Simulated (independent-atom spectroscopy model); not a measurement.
## Electron backscattering and penetration of EuCO₃

Material: EuCO₃, density 5.51 g/cm³ (from a DFT-relaxed cell). Monte Carlo simulation with 6000 electron tracks, free-atom Dirac elastic cross sections and the Joy-Luo stopping power; no straggling, secondaries or channelling.

Beam tilt 70° from the normal.

```
beam (keV)  backscatter coefficient  mean exit energy / beam energy  depth holding 99 % of tracks (nm)  median deposition depth (nm)  radius holding 90 % of exits (nm)
         3                     0.55                            0.76                                 74                            15                                 48
         5                     0.59                            0.78                                160                            35                                100
        20                     0.62                            0.82                               1400                           360                                870
```

Run: 0.63 s of CPU time on 1 thread of Intel(R) Xeon(R) Processor @ 2.60GHz (shared host), peak memory 0.87 GiB.
